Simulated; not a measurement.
CsH (rock salt, Fm-3m), PBE in a plane-wave PAW code. The conduction-band minimum lies at L, with 4 equivalent valleys. Second derivatives d²E/dk² of the lowest band at one valley (eV·Å²), along Cartesian directions:

```json
[
 {"direction": "[100]", "d²E/dk²": "16.21"},
 {"direction": "[010]", "d²E/dk²": "16.21"},
 {"direction": "[001]", "d²E/dk²": "16.21"},
 {"direction": "[110]", "d²E/dk²": "17.76"},
 {"direction": "[101]", "d²E/dk²": "14.68"},
 {"direction": "[011]", "d²E/dk²": "14.68"}
]
```

Problem. Find the principal effective masses, the density-of-states mass and the conductivity mass.

Solution. Off-diagonal terms follow from H_xy = H[110] − (H_xx + H_yy)/2, and m*/mₑ = 7.620 eV·Å² over each eigenvalue: 0.40, 0.52, 0.52. One valley's DOS mass (m₁m₂m₃)^(1/3) = 0.47, conductivity mass 3/(Σ 1/mᵢ) = 0.47 mₑ.

Problem. What effective density of states Nc follows at 300 K for parabolic valleys?

Solution. Nc = 2.509e19 × 4 × (0.47)^(3/2) ≈ 3.2e19 cm⁻³.

The workflow started from an entry of the Crystallography Open Database (COD). Whether it is the stable phase at ambient conditions was not checked. Symmetry was held in the PBE relaxation; whether a distortion lowers the energy is not shown. Spin–orbit coupling is left out wherever it is not named.

Potentials: the later of the program's two PAW sets.

Edges and masses are those of Kohn–Sham bands, whose gap is no quasiparticle gap.
